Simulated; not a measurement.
Al₂Cu (I4/mcm), relaxed and computed with several functionals (plane waves, PAW).

```
functional  a (Å)  c (Å)  V (Å³/atom)  ΔH_f (eV/atom)  B₀ by P(V) fit (GPa)
----------  -----  -----  -----------  --------------  --------------------
LDA         5.936  4.781        14.04           -0.19                   115
PBEsol          ?      ?            ?               ?                     ?
PBE         6.051  4.888        14.92           -0.16                  99.4
r²SCAN      5.997  4.804        14.40           -0.16                   114
```

Q: Fill in the missing entries.

A: 
- PBEsol, a (Å): 5.995
- PBEsol, c (Å): 4.826
- PBEsol, V (Å³/atom): 14.45
- PBEsol, ΔH_f (eV/atom): -0.17
- PBEsol, B₀ by P(V) fit (GPa): 109

All cells were relaxed under the symmetry of their starts (and spin orders); stability against distortions was not tested throughout. Rows with no word on spin ran without spin polarisation.

Potentials: the later of the program's two PAW sets.

The program is a plane-wave DFT code.

Formation energies count from the lowest solids of the elements computed at the same level, not from gases.
